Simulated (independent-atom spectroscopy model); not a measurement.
# X-ray reflectivity of GaAs / In / TaN / SiC

Model calculation of the specular X-ray reflectivity by Parratt recursion with Névot-Croce roughness and Henke factors; no beam divergence or background; θ is the grazing angle of incidence, not 2θ. Photon energy 8047.8 eV; layers from the top.

```csv
layer,density (g/cm³),thickness (nm),roughness of its top (nm)
GaAs,5.25,10.9,0.53
In,6.77,7.5,0.58
TaN,13.07,8.11,0.39
SiC,3.21,substrate,0.95
```

(θ (°), log₁₀ R): (0.090, -0.01), (0.130, -0.01), (0.170, -0.02), (0.210, -0.03), (0.250, -0.04), (0.290, -0.06), (0.330, -0.16), (0.370, -0.75), (0.410, -0.57), (0.450, -0.62), (0.490, -1.28), (0.530, -1.06), (0.570, -1.05), (0.610, -1.56), (0.650, -3.09), (0.690, -2.88), (0.730, -3.36), (0.770, -2.56), (0.810, -2.17), (0.850, -2.30), (0.890, -3.02), (0.930, -3.14), (0.970, -2.60), (1.010, -2.62), (1.050, -3.07), (1.090, -4.28), (1.130, -3.99), (1.170, -3.66), (1.210, -3.50), (1.250, -3.33), (1.290, -3.35), (1.330, -3.72), (1.370, -4.68), (1.410, -4.03), (1.450, -3.69), (1.490, -3.77), (1.530, -4.23), (1.570, -5.59), (1.610, -4.69), (1.650, -4.25), (1.690, -4.14), (1.730, -4.19), (1.770, -4.43), (1.810, -5.00), (1.850, -5.29), (1.890, -4.69), (1.930, -4.49), (1.970, -4.57), (2.010, -4.96), (2.050, -5.94)

The reflectivity stays below one half from 0.37° on. Away from its ends the grid shows 9 minima deeper than 0.02 in log₁₀ R, and log₁₀ R is -5.9 at 2.05°.
